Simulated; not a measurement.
**Co₂W₃ and its competing phases**

Computed with DFT PBE, scalar-relativistic, plane waves, PAW. Settings: cutoff 420 eV, Γ-centred meshes spaced at most about 0.3 Å⁻¹, and about 0.25 Å⁻¹ or finer for metals (2π included), Gaussian smearing. Spin is collinear in cells that carry moments; the others ran without spin or lost their moments.

The zero of energy is the elements' standard structures at the same level; no fitted shifts are applied.

All energies are static (0 K, no zero-point motion). Spin–orbit coupling, which can matter for W, is left out. Another magnetic order may lie lower.

The competitors are the elements and 3 reference phases of this chemical system (from databases or known types: Co3W, CoW, CoW3), relaxed at the same level; some compounds that the Crystallography Open Database lists (Co7W6) aren't among them, so the margin is a lower bound.

The candidate was reached from: Co and W ordered on bcc sites, changed on relaxing.

```
Co W
1.0
    -1.33669    1.33669    9.64224
     1.33669   -1.33669    9.64224
     1.33669    1.33669   -9.64224
Co W
2 3
Direct
  0.90440 0.90440 0.00000
  0.09560 0.09560 0.00000
  0.30936 0.30936 0.00000
  0.50000 0.50000 0.00000
  0.69064 0.69064 0.00000
```

The lowest competing mixture at this composition:

| phase | space group | source | share of atoms | ΔE_f (eV/atom) |
| --- | --- | --- | --- | --- |
| W | - | element | 0.4667 | 0.000 |
| Co3W | P6_3/mmc (No. 194) | COD | 0.5333 | -0.090 |

**Question.** What are the hull's energy here, the candidate's formation energy and its margin?

**Answer.** The hull lies at -0.048 eV/atom, the weighted sum of the last column. The candidate has 0.073 eV/atom, which is at least 121 meV/atom above it. The candidate matches no cell in the subsets of the Crystallography Open Database and the Materials Project at hand. Whether it is a true minimum wasn't tested by phonons.
